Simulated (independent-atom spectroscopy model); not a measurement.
## Angle-resolved photoemission from 1 nm IrO₂ on Al₂O₃

Model calculation of the angle-resolved photoelectron peak ratio of a uniform film on a substrate, with effective attenuation lengths from TPP-2M inelastic mean free paths (nominal band gaps) corrected for elastic scattering by the single-scattering albedo, Dirac-Hartree-Slater cross sections, magic-angle geometry in the dipole approximation. Angles are from the surface normal. Film IrO₂ (10.69 g/cm³) on Al₂O₃ (3.95 g/cm³), photon energy 1253.6 eV, peaks Ir 4d5/2 (film) and Al 2s (substrate).

Attenuation lengths: 1.16 nm for the film peak in the film, 1.33 nm for the substrate peak in the film and 2.39 nm in the substrate.

The ratio is R = R∞·[1 − exp(−d/(L_f cos θ))]/exp(−d/(L_s cos θ)), with L_f and L_s the first two lengths and R∞ = 3.895 the ratio of the bulk signals, which holds the third.

```tsv
emission angle (°)	film/substrate ratio
0	4.77
10	4.87
20	5.20
30	5.84
40	7.01
45	7.94
50	9.26
55	11.2
```
